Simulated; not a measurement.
Input for the program (plane-wave DFT, PAW):

```yaml
crystal:
  lattice:
    - [4.0721508267, 0.0, 0.0]
    - [0.0, 4.0721508267, 0.0]
    - [0.0, 0.0, 25.1082262401]
  atoms:
    - { symbol: Sr, position: [0.5, 0.5, 0.3385344675] }
    - { symbol: Cd, position: [0.0, 0.0, 0.4196264329] }
    - { symbol: Sr, position: [0.5, 0.5, 0.5017821664] }
    - { symbol: Cd, position: [0.0, 0.0, 0.5807989765] }
    - { symbol: S, position: [0.5, 0.5, 0.6214231126] }
basis:
  ecutwfc: 420
kpoints:
  mp_grid: { grid: [7, 7, 1] }
hamiltonian:
  xc: pbe
scf:
  occupations: { method: gaussian, width: 0.1 }
output:
  forces: true
  eigenvalues: true
relax:
  adjacent_minimum: "off"
  f_tol: 0.02
  max_steps: 25
  constraints: [{ sites: [0, 1, 2, 3] }, { site: 4, fix: xy }]
efield:
  axis: 3
  dipole_correction: true
```

It can be run as
```bash
dft run input.yaml --threads 1 --pin off --backend cpu --events-out ev --progress --plain --runs-dir out  # memory cap (--max-ram) not shown
```

Computed with DFT PBE, scalar-relativistic, plane waves, PAW.

Part of what the program printed, abridged:

```
Pseudopotentials: kind: paw
Pseudopotential: Sr, paw, valence charge 10, recommended cutoff 420 eV (normal)
Pseudopotential: Cd, paw, valence charge 20, recommended cutoff 420 eV (normal)
Pseudopotential: S, paw, valence charge 6, recommended cutoff 420 eV (normal)
Functional definition: PBE
Crystal: 5 atoms, lattice volume = 416.355 Å³
Basis set: ecut = 420 eV, 8163 PW (Γ), exchange–correlation on 60×60×360 points (8 copies of the dense FFT grid, shifted against one another)
Bands: 40, of which v1, the nominal top of the filled ones, is band 33 counted from 1 (32 counted from 0)
Symmetry: 8 space group operations
Space group: P4mm (ITA 99), of the structure as read, at distance tolerance 7.5e-5 Å
k-points: 10 of 49
Initial density: superposition of atomic densities (neutral atoms: chi_scale 0, normalization atom), corrected by the library's trained network
Initial wavefunctions: pseudopotential atomic-orbital guess
Functional: x = pbe(κ = 0.804, μ = 0.21951497), c = pbe(β = 0.06672455)
SCF iter   1: F=—  HF=-24500.504966 eV  |F-HF|=—  |Δ(HF+E_count)|=         —  Δρ=2.27e-3  dr2=5.52e-1  ethr=1.77e-3  p=-0.333 e·Å  D=-1.45e-1 V/Å  ΔV_dip=3.63 eV  dr2_dipole=1.98e-1  V_vac-E_F(+/−)=6.16/2.52 eV  ⟨swp⟩=14.9  Hψ=2504  notcnv=0
efield: sawtooth ramp at fractional position 0.9300 (placed from the atoms, in the widest stretch of the axis that holds none; the zero of the levels goes with the place), width 0.1000; the density the first Hamiltonian is built on has a dipole p = -0.333 e·Å; the dipole correction subtracts the counter field D = -1.45e-1 V/Å, which shifts the + side's vacuum level by +3.63 eV against the − side's; the planar-averaged density in the ramp window peaks in size at 1.7e-5 e/Å³
SCF iter   2: F=—  HF=-24500.508656 eV  |F-HF|=—  |Δ(HF+E_count)|=   3.69e-3  Δρ=2.00e-3  dr2=3.94e-1  ethr=8.36e-4  p=-0.306 e·Å  D=-1.33e-1 V/Å  ΔV_dip=3.34 eV  dr2_dipole=1.26e-1  V_vac-E_F(+/−)=6.28/2.94 eV  ⟨swp⟩=3.0  Hψ=585  notcnv=0  defer=9
SCF iter   3: F=—  HF=-24500.482785 eV  |F-HF|=—  |Δ(HF+E_count)|=   2.59e-2  Δρ=3.58e-4  dr2=1.27e-3  ethr=5.98e-4  p=-0.313 e·Å  D=-1.36e-1 V/Å  ΔV_dip=3.41 eV  dr2_dipole=3.73e-5  V_vac-E_F(+/−)=6.25/2.84 eV  ⟨swp⟩=2.1  Hψ=439  notcnv=0  defer=10
SCF iter   4: F=—  HF=-24500.483623 eV  |F-HF|=—  |Δ(HF+E_count)|=   8.38e-4  Δρ=1.75e-4  dr2=4.63e-4  ethr=1.92e-6  p=-0.317 e·Å  D=-1.38e-1 V/Å  ΔV_dip=3.46 eV  dr2_dipole=4.16e-5  V_vac-E_F(+/−)=6.28/2.82 eV  ⟨swp⟩=2.9  Hψ=734  notcnv=0  defer=9
SCF iter   5: F=—  HF=-24500.483611 eV  |F-HF|=—  |Δ(HF+E_count)|=   1.19e-5  Δρ=9.39e-5  dr2=1.72e-4  ethr=7.02e-7  p=-0.317 e·Å  D=-1.38e-1 V/Å  ΔV_dip=3.46 eV  dr2_dipole=4.32e-5  V_vac-E_F(+/−)=6.29/2.83 eV  ⟨swp⟩=2.0  Hψ=559  notcnv=0  defer=9
SCF iter   6: F=—  HF=-24500.483598 eV  |F-HF|=—  |Δ(HF+E_count)|=   1.29e-5  Δρ=3.49e-5  dr2=1.09e-5  ethr=2.60e-7  p=-0.316 e·Å  D=-1.37e-1 V/Å  ΔV_dip=3.45 eV  dr2_dipole=2.94e-8  V_vac-E_F(+/−)=6.28/2.83 eV  ⟨swp⟩=2.0  Hψ=509  notcnv=0  defer=9
SCF iter   7: F=-24500.483595 eV  HF=-24500.483597 eV  |F-HF|=1.70e-6  |Δ(HF+E_count)|=   1.36e-6  Δρ=1.08e-5  dr2=1.84e-6  ethr=1.52e-8  p=-0.316 e·Å  D=-1.38e-1 V/Å  ΔV_dip=3.45 eV  dr2_dipole=7.61e-7  V_vac-E_F(+/−)=6.28/2.83 eV  ⟨swp⟩=14.7  Hψ=2045  notcnv=0
SCF iter   8: F=-24500.483596 eV  HF=-24500.483597 eV  |F-HF|=1.91e-7  |Δ(HF+E_count)|=   7.65e-8  Δρ=4.70e-6  dr2=3.09e-7  ethr=2.79e-9  p=-0.316 e·Å  D=-1.37e-1 V/Å  ΔV_dip=3.45 eV  dr2_dipole=1.24e-8  V_vac-E_F(+/−)=6.28/2.83 eV  ⟨swp⟩=3.3  Hψ=1370  notcnv=0
SCF iter   9: F=-24500.483597 eV  HF=-24500.483597 eV  |F-HF|=4.77e-9  |Δ(HF+E_count)|=   2.08e-8  Δρ=1.51e-6  dr2=1.28e-8  ethr=4.68e-10  p=-0.316 e·Å  D=-1.37e-1 V/Å  ΔV_dip=3.45 eV  dr2_dipole=1.51e-10  V_vac-E_F(+/−)=6.28/2.83 eV  ⟨swp⟩=2.6  Hψ=1126  notcnv=0
SCF 1 converged in 9 iterations: F = -24500.483597 eV  dr2 = 1.28e-8
relax step   1: F+E_penalty+E_count = -24500.48359663 eV  Δ(F+E_penalty+E_count) = +0.000e0 eV  max|allowed force component| = 1.688e0 eV/Å  Δτ_max = 0.0000 Å  (9 SCF iters, dr2 threshold 1.00e-5 eV, accepted)
Initial density: handed on by an earlier stage of this run
Initial wavefunctions: those handed on with the density
SCF iter   1: F=—  HF=-24500.768297 eV  |F-HF|=—  |Δ(HF+E_count)|=         —  Δρ=3.16e-3  dr2=1.70e-1  ethr=2.61e-4  p=-0.316 e·Å  D=-1.37e-1 V/Å  ΔV_dip=3.45 eV  dr2_dipole=4.48e-2  V_vac-E_F(+/−)=6.27/2.82 eV  ⟨swp⟩=1.0  Hψ=1215  notcnv=0  defer=11
efield: sawtooth ramp at fractional position 0.9300 (handed on by an earlier solve), width 0.1000; the density the first Hamiltonian is built on has a dipole p = -0.316 e·Å; the dipole correction subtracts the counter field D = -1.37e-1 V/Å, which shifts the + side's vacuum level by +3.45 eV against the − side's; the planar-averaged density in the ramp window peaks in size at 2.9e-6 e/Å³
SCF iter   2: F=—  HF=-24500.836179 eV  |F-HF|=—  |Δ(HF+E_count)|=   6.79e-2  Δρ=3.93e-3  dr2=9.21e-1  ethr=2.58e-4  p=-0.210 e·Å  D=-9.12e-2 V/Å  ΔV_dip=2.29 eV  dr2_dipole=3.47e-1  V_vac-E_F(+/−)=5.13/2.84 eV  ⟨swp⟩=4.0  Hψ=744  notcnv=0  defer=11  recentre
SCF iter   3: F=—  HF=-24500.743641 eV  |F-HF|=—  |Δ(HF+E_count)|=   9.25e-2  Δρ=1.15e-3  dr2=2.11e-2  ethr=2.58e-4  p=-0.294 e·Å  D=-1.28e-1 V/Å  ΔV_dip=3.21 eV  dr2_dipole=6.36e-3  V_vac-E_F(+/−)=6.02/2.81 eV  ⟨swp⟩=3.0  Hψ=738  notcnv=0  defer=13
SCF iter   4: F=—  HF=-24500.741346 eV  |F-HF|=—  |Δ(HF+E_count)|=   2.29e-3  Δρ=2.85e-4  dr2=2.81e-3  ethr=3.20e-5  p=-0.284 e·Å  D=-1.24e-1 V/Å  ΔV_dip=3.10 eV  dr2_dipole=6.19e-4  V_vac-E_F(+/−)=5.90/2.80 eV  ⟨swp⟩=2.0  Hψ=561  notcnv=0  defer=13
SCF iter   5: F=—  HF=-24500.741037 eV  |F-HF|=—  |Δ(HF+E_count)|=   3.10e-4  Δρ=6.03e-5  dr2=3.47e-5  ethr=4.26e-6  p=-0.284 e·Å  D=-1.24e-1 V/Å  ΔV_dip=3.10 eV  dr2_dipole=1.67e-7  V_vac-E_F(+/−)=5.90/2.79 eV  ⟨swp⟩=2.0  Hψ=451  notcnv=0  defer=13
SCF iter   6: F=-24500.741031 eV  HF=-24500.741036 eV  |F-HF|=5.34e-6  |Δ(HF+E_count)|=   8.74e-7  Δρ=2.42e-5  dr2=7.70e-6  ethr=5.26e-8  p=-0.284 e·Å  D=-1.24e-1 V/Å  ΔV_dip=3.10 eV  dr2_dipole=5.31e-8  V_vac-E_F(+/−)=5.90/2.80 eV  ⟨swp⟩=14.3  Hψ=2020  notcnv=0
SCF 2 converged in 6 iterations: F = -24500.741031 eV  dr2 = 7.70e-6
relax step   2: F+E_penalty+E_count = -24500.74103068 eV  Δ(F+E_penalty+E_count) = -2.574e-1 eV  max|allowed force component| = 8.827e-1 eV/Å  Δτ_max = 0.1950 Å  (6 SCF iters, dr2 threshold 1.00e-4 eV, accepted)
SCF iter   1: F=—  HF=-24500.824581 eV  |F-HF|=—  |Δ(HF+E_count)|=         —  Δρ=3.23e-3  dr2=1.54e-1  ethr=2.13e-3  p=-0.284 e·Å  D=-1.24e-1 V/Å  ΔV_dip=3.10 eV  dr2_dipole=3.92e-2  V_vac-E_F(+/−)=5.89/2.79 eV  ⟨swp⟩=3.8  Hψ=772  notcnv=0  defer=14
efield: sawtooth ramp at fractional position 0.9300 (handed on by an earlier solve), width 0.1000; the density the first Hamiltonian is built on has a dipole p = -0.284 e·Å; the dipole correction subtracts the counter field D = -1.24e-1 V/Å, which shifts the + side's vacuum level by +3.10 eV against the − side's; the planar-averaged density in the ramp window peaks in size at 2.6e-6 e/Å³
SCF iter   2: F=—  HF=-24500.900133 eV  |F-HF|=—  |Δ(HF+E_count)|=   7.56e-2  Δρ=3.88e-3  dr2=9.09e-1  ethr=2.33e-4  p=-0.168 e·Å  D=-7.29e-2 V/Å  ΔV_dip=1.83 eV  dr2_dipole=3.41e-1  V_vac-E_F(+/−)=4.65/2.82 eV  ⟨swp⟩=3.3  Hψ=850  notcnv=0  defer=14  recentre
SCF iter   3: F=—  HF=-24500.800685 eV  |F-HF|=—  |Δ(HF+E_count)|=   9.94e-2  Δρ=1.25e-3  dr2=2.07e-2  ethr=2.33e-4  p=-0.261 e·Å  D=-1.13e-1 V/Å  ΔV_dip=2.84 eV  dr2_dipole=5.35e-3  V_vac-E_F(+/−)=5.62/2.78 eV  ⟨swp⟩=3.5  Hψ=742  notcnv=0  defer=14
SCF iter   4: F=—  HF=-24500.797802 eV  |F-HF|=—  |Δ(HF+E_count)|=   2.88e-3  Δρ=2.64e-4  dr2=1.39e-3  ethr=3.14e-5  p=-0.252 e·Å  D=-1.10e-1 V/Å  ΔV_dip=2.75 eV  dr2_dipole=1.25e-4  V_vac-E_F(+/−)=5.51/2.76 eV  ⟨swp⟩=2.0  Hψ=636  notcnv=0  defer=13
SCF iter   5: F=—  HF=-24500.797583 eV  |F-HF|=—  |Δ(HF+E_count)|=   2.19e-4  Δρ=6.06e-5  dr2=5.00e-5  ethr=2.11e-6  p=-0.251 e·Å  D=-1.09e-1 V/Å  ΔV_dip=2.73 eV  dr2_dipole=2.23e-6  V_vac-E_F(+/−)=5.49/2.76 eV  ⟨swp⟩=2.0  Hψ=504  notcnv=0  defer=13
SCF iter   6: F=-24500.797573 eV  HF=-24500.797581 eV  |F-HF|=7.22e-6  |Δ(HF+E_count)|=   2.52e-6  Δρ=2.27e-5  dr2=9.88e-6  ethr=7.38e-8  p=-0.251 e·Å  D=-1.09e-1 V/Å  ΔV_dip=2.73 eV  dr2_dipole=1.73e-7  V_vac-E_F(+/−)=5.50/2.76 eV  ⟨swp⟩=15.1  Hψ=2102  notcnv=0
SCF 3 converged in 6 iterations: F = -24500.797573 eV  dr2 = 9.88e-6
relax step   3: F+E_penalty+E_count = -24500.79757345 eV  Δ(F+E_penalty+E_count) = -5.654e-2 eV  max|allowed force component| = 3.475e-1 eV/Å  Δτ_max = 0.1770 Å  (6 SCF iters, dr2 threshold 4.87e-5 eV, accepted)
SCF iter   1: F=—  HF=-24500.805941 eV  |F-HF|=—  |Δ(HF+E_count)|=         —  Δρ=7.66e-4  dr2=9.01e-3  ethr=1.23e-4  p=-0.251 e·Å  D=-1.09e-1 V/Å  ΔV_dip=2.73 eV  dr2_dipole=2.39e-3  V_vac-E_F(+/−)=5.50/2.76 eV  ⟨swp⟩=2.2  Hψ=748  notcnv=0  defer=9
efield: sawtooth ramp at fractional position 0.9300 (handed on by an earlier solve), width 0.1000; the density the first Hamiltonian is built on has a dipole p = -0.251 e·Å; the dipole correction subtracts the counter field D = -1.09e-1 V/Å, which shifts the + side's vacuum level by +2.73 eV against the − side's; the planar-averaged density in the ramp window peaks in size at 2.3e-6 e/Å³
SCF iter   2: F=—  HF=-24500.809650 eV  |F-HF|=—  |Δ(HF+E_count)|=   3.71e-3  Δρ=8.76e-4  dr2=4.37e-2  ethr=1.36e-5  p=-0.277 e·Å  D=-1.20e-1 V/Å  ΔV_dip=3.02 eV  dr2_dipole=1.54e-2  V_vac-E_F(+/−)=5.78/2.76 eV  ⟨swp⟩=2.9  Hψ=678  notcnv=0  defer=10
SCF iter   3: F=—  HF=-24500.804788 eV  |F-HF|=—  |Δ(HF+E_count)|=   4.86e-3  Δρ=1.81e-4  dr2=1.70e-3  ethr=1.36e-5  p=-0.257 e·Å  D=-1.12e-1 V/Å  ΔV_dip=2.81 eV  dr2_dipole=6.80e-4  V_vac-E_F(+/−)=5.57/2.77 eV  ⟨swp⟩=2.0  Hψ=544  notcnv=0  defer=10
SCF iter   4: F=—  HF=-24500.804686 eV  |F-HF|=—  |Δ(HF+E_count)|=   1.02e-4  Δρ=7.29e-5  dr2=1.46e-4  ethr=2.57e-6  p=-0.258 e·Å  D=-1.12e-1 V/Å  ΔV_dip=2.82 eV  dr2_dipole=2.34e-6  V_vac-E_F(+/−)=5.58/2.76 eV  ⟨swp⟩=1.3  Hψ=402  notcnv=0  defer=8
SCF iter   5: F=-24500.804655 eV  HF=-24500.804659 eV  |F-HF|=4.38e-6  |Δ(HF+E_count)|=   2.67e-5  Δρ=1.20e-5  dr2=3.65e-6  ethr=2.83e-8  p=-0.259 e·Å  D=-1.13e-1 V/Å  ΔV_dip=2.83 eV  dr2_dipole=1.35e-6  V_vac-E_F(+/−)=5.59/2.77 eV  ⟨swp⟩=11.7  Hψ=2153  notcnv=0
SCF 4 converged in 5 iterations: F = -24500.804655 eV  dr2 = 3.65e-6
relax step   4: F+E_penalty+E_count = -24500.80465481 eV  Δ(F+E_penalty+E_count) = -7.081e-3 eV  max|allowed force component| = 7.106e-3 eV/Å  Δτ_max = 0.0407 Å  (5 SCF iters, dr2 threshold 1.87e-5 eV, accepted)
SCF iter   1: F=—  HF=-24500.804631 eV  |F-HF|=—  |Δ(HF+E_count)|=         —  Δρ=1.19e-5  dr2=3.72e-6  ethr=5.63e-9  p=-0.259 e·Å  D=-1.13e-1 V/Å  ΔV_dip=2.83 eV  dr2_dipole=1.38e-6  V_vac-E_F(+/−)=5.59/2.77 eV  ⟨swp⟩=1.0  Hψ=1040  notcnv=0
efield: sawtooth ramp at fractional position 0.9300 (handed on by an earlier solve), width 0.1000; the density the first Hamiltonian is built on has a dipole p = -0.259 e·Å; the dipole correction subtracts the counter field D = -1.13e-1 V/Å, which shifts the + side's vacuum level by +2.83 eV against the − side's; the planar-averaged density in the ramp window peaks in size at 2.4e-6 e/Å³
SCF iter   2: F=—  HF=-24500.804660 eV  |F-HF|=—  |Δ(HF+E_count)|=   2.94e-5  Δρ=1.21e-5  dr2=1.45e-5  ethr=5.63e-9  p=-0.259 e·Å  D=-1.13e-1 V/Å  ΔV_dip=2.83 eV  dr2_dipole=7.16e-6  V_vac-E_F(+/−)=5.59/2.76 eV  ⟨swp⟩=2.0  Hψ=589  notcnv=0
SCF iter   3: F=—  HF=-24500.804659 eV  |F-HF|=—  |Δ(HF+E_count)|=   7.00e-7  Δρ=3.07e-6  dr2=8.88e-7  ethr=5.63e-9  p=-0.259 e·Å  D=-1.12e-1 V/Å  ΔV_dip=2.82 eV  dr2_dipole=4.20e-7  V_vac-E_F(+/−)=5.59/2.77 eV  ⟨swp⟩=2.0  Hψ=429  notcnv=0
SCF iter   4: F=-24500.804659 eV  HF=-24500.804659 eV  |F-HF|=3.47e-8  |Δ(HF+E_count)|=   4.57e-8  Δρ=1.23e-6  dr2=3.95e-8  ethr=1.52e-10  p=-0.259 e·Å  D=-1.13e-1 V/Å  ΔV_dip=2.83 eV  dr2_dipole=8.66e-10  V_vac-E_F(+/−)=5.59/2.77 eV  ⟨swp⟩=5.1  Hψ=1637  notcnv=0
SCF 5 converged in 4 iterations: F = -24500.804659 eV  dr2 = 3.95e-8
relax step   5: F+E_penalty+E_count = -24500.80465919 eV  Δ(F+E_penalty+E_count) = -4.380e-6 eV  max|allowed force component| = 6.697e-3 eV/Å  Δτ_max = 0.0000 Å  (4 SCF iters, accepted)
SCF converged after 4 iterations
Free energy (F): -24500.804659 eV
Harris-Foulkes:  -24500.804659 eV  (|F-HF|=3.47e-8)
Internal energy: -24500.800231 eV  (E = F + TS)
E sigma→0 (E₀):  -24500.802445 eV
Entropy (-TS):   -0.004428 eV (-0.886 meV/atom)
Fermi energy:    0.473007 eV
Dipole field:    D = -0.112551 V/Å  (p = -0.258971 e·Å, saw-weighted, corrected)
Work function:   Φ+ = 5.5912 eV   Φ− = 2.7652 eV
Levels:          The Fermi level and band energies are counted from a zero that moves with the ramp; work functions are not
--- Per-component energies (eV) ---
  E_band       = -1718.926046
  E_kinetic    = 1601.317988
  E_local      = -53932.107449  (includes V_loc(G=0)·N_el)
  E_nonlocal   = 497.550235
  E_hartree    = 26064.020067
  E_xc         = -794.045461
  E_vxc        = -850.397199  (∫ρ·V_xc dr)
  E_paw        = -14154.472594  (= ΣΔE_a)
  E_vpaw       = -1164.411698  (= ΣTr[D̂ρ^β])
  E_aug_tail   = 0.000026  (compensation charges beyond the density's cutoff)
  E_efield     = 0.014574  (sawtooth field / dipole correction)
  E_vefield    = 1.109928  (∫n·V_field dr)
  E_ewald      = 16216.922383
  E_smearing   = -0.004428  (= −TS)
--- Forces (eV/Å), atoms counted from 1 ---
  atom   1  Sr     0.00000000     0.00000000     0.13253286
  atom   2  Cd     0.00000000     0.00000000    -0.10836801
  atom   3  Sr     0.00000000     0.00000000    -0.47911669
  atom   4  Cd     0.00000000     0.00000000     0.44826040
  atom   5  S      0.00000000     0.00000000     0.00669749
--- Band table (eV; the first three rows and the last of 10) ---
  k-point 0: bands = ["-102.1973", "-101.9324", "-63.2410", "-63.2410", "-63.2321", "-63.0350", "-62.9711", "-62.9711", "-36.2573", "-34.8293", "-18.3034", "-18.1479", "-18.1479", "-16.9508", "-16.8568", "-16.8568", "-11.2401", "-8.1351", "-8.0650", "-8.0238", "-8.0238", "-8.0146", "-7.8759", "-7.8093", "-7.8093", "-7.7644", "-7.7638", "-4.6066", "-2.7485", "-1.1496", "-1.0991", "-1.0991", "-0.5874", "0.8580", "1.5116", "1.9106", "2.2713", "3.0573", "3.0573", "3.2341"]
  k-point 1: bands = ["-102.1973", "-101.9324", "-63.2410", "-63.2409", "-63.2321", "-63.0350", "-62.9711", "-62.9711", "-36.2556", "-34.8275", "-18.2997", "-18.1802", "-18.1452", "-16.9452", "-16.8935", "-16.8535", "-11.1845", "-8.1172", "-8.0530", "-8.0377", "-8.0254", "-8.0237", "-7.8624", "-7.8265", "-7.8126", "-7.7853", "-7.7594", "-4.4133", "-2.8107", "-1.6179", "-1.0360", "-0.9643", "-0.0950", "1.0632", "1.4227", "2.1094", "2.2534", "2.7751", "3.1367", "3.4642"]
  k-point 2: bands = ["-102.1973", "-101.9324", "-63.2411", "-63.2409", "-63.2321", "-63.0350", "-62.9713", "-62.9711", "-36.2519", "-34.8233", "-18.2916", "-18.2517", "-18.1389", "-16.9748", "-16.9325", "-16.8460", "-11.0519", "-8.0940", "-8.0684", "-8.0442", "-8.0290", "-8.0102", "-7.8779", "-7.8479", "-7.8199", "-7.8029", "-7.7517", "-3.8916", "-3.3107", "-1.5332", "-0.7287", "-0.6344", "0.1382", "0.6540", "1.5305", "1.9684", "2.5781", "2.6852", "3.1751", "3.4951"]
  k-point 9: bands = ["-102.1973", "-101.9324", "-63.2412", "-63.2412", "-63.2321", "-63.0349", "-62.9714", "-62.9714", "-36.2407", "-34.8110", "-18.2884", "-18.2876", "-18.2688", "-17.0133", "-17.0122", "-16.9020", "-10.9117", "-8.1186", "-8.0743", "-8.0724", "-7.9857", "-7.9150", "-7.8629", "-7.8604", "-7.7793", "-7.6640", "-7.4940", "-2.8515", "-2.5619", "-2.2169", "-0.9498", "-0.8610", "0.0884", "0.0895", "1.0332", "1.9768", "2.5440", "2.7368", "3.2328", "3.7647"]
--- Relaxed structure (5 steps of the walk, 5 accepted, 0 SCFs on fresh bases) ---
  F+E_penalty+E_count = -24500.80465919 eV   max|allowed force component| = 6.697e-3 eV/Å
  atoms:
    - { symbol: Sr, position: [0.5, 0.5, 0.3385344675] }
    - { symbol: Cd, position: [0.0, 0.0, 0.4196264329] }
    - { symbol: Sr, position: [0.5, 0.5, 0.5017821664] }
    - { symbol: Cd, position: [0.0, 0.0, 0.5807989765] }
    - { symbol: S, position: [0.5, 0.5, 0.60822884] }
```

The relaxation met its thresholds.

Wall time of the runs: PBE cell relaxation (2 atoms), 20 s on one thread of Arm Neoverse V1; PBE relaxation (2 runs, 4 to 5 atoms), 32 to 68 s each on one thread (processor not recorded). This isn't a like-for-like benchmark. Some hosts were shared, and the program was a development build.
